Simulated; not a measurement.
Cl (molecular I2 type), relaxed and computed with several functionals (plane waves, PAW).

```csv
functional,a (Å),c (Å),V (Å³/atom),gap (eV)
PBE,7.989,8.335,35.74,2.30
PBE+D3(BJ),6.591,8.091,27.15,2.19
LDA,6.188,7.794,22.39,1.86
r²SCAN,6.542,8.282,27.95,2.63
r²SCAN+D4,___,___,___,___
PBEsol,6.943,8.004,26.95,2.02
```

Some entries are withheld; supply them.


- r²SCAN+D4, a (Å): 6.375
- r²SCAN+D4, c (Å): 8.195
- r²SCAN+D4, V (Å³/atom): 26.59
- r²SCAN+D4, gap (eV): 2.62

Relaxed far from the usual cell of the phase: Cl, molecular I2 type with PBE; Cl, molecular I2 type with LDA. Gas or liquid at ambient conditions: Cl, molecular I2 type. Weakly bound layers, chains or molecules computed without a dispersion correction, so cells and soft constants are ill determined: Cl, molecular I2 type with PBE; Cl, molecular I2 type with LDA; Cl, molecular I2 type with r²SCAN; Cl, molecular I2 type with PBEsol. All cells were relaxed under the symmetry of their starts (and spin orders); stability against distortions was not tested throughout.

Potentials: the later of the program's two PAW sets.

The program is a plane-wave DFT code.
